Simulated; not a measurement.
Mg4Se and its competing phases

Method: DFT PBE, scalar-relativistic, plane waves, PAW. All cells share a 420 eV cutoff and Γ-centred k meshes spaced at most about 0.3 Å⁻¹ (about 0.25 or finer for metals, 2π included). No spin polarisation.

Formation energies are uncorrected and refer to the elements' standard structures at the same level.

These are static total energies at zero pressure. The reference form of Se is held partly by dispersion forces, which this level lacks.

The competitors are the elements and 2 reference phases of this chemical system (from databases or known types: MgSe, MgSe2), relaxed at the same level; other known phases may be missing.

The candidate was reached from: random cell.

```yaml
crystal:
  lattice:
    - [5.18410, 0.00000, 0.00000]
    - [-2.59205, 4.48956, 0.00000]
    - [0.00000, 0.00000, 7.59727]
  atoms:
    - { symbol: Mg, position: [0.33333, 0.66667, 0.00000] }
    - { symbol: Mg, position: [0.66667, 0.33333, 0.00000] }
    - { symbol: Mg, position: [0.00000, 0.00000, 0.81371] }
    - { symbol: Mg, position: [0.00000, 0.00000, 0.18629] }
    - { symbol: Se, position: [0.00000, 0.00000, 0.50000] }
```

**Question.** Where does it stand against these competitors?

**Answer.** Not stable. Its formation energy is 0.115 eV/atom. The lowest competing mixture at this composition is this:

```
phase       space group             source  share of atoms  ΔE_f (eV/atom)
   Mg                 -            element          0.6000         -0.0019
 MgSe  P6_3mc (No. 186)  Materials Project          0.4000          -1.261
```

The lowest database cell of Mg (-0.0019) lies slightly below the reference, hence the non-zero entry.

The mixture lies at -0.506 eV/atom, and the candidate lies 0.62 eV/atom above it. The candidate matches no cell in the subsets of the Crystallography Open Database and the Materials Project at hand. A phase this far over the hull is unlikely to be made.
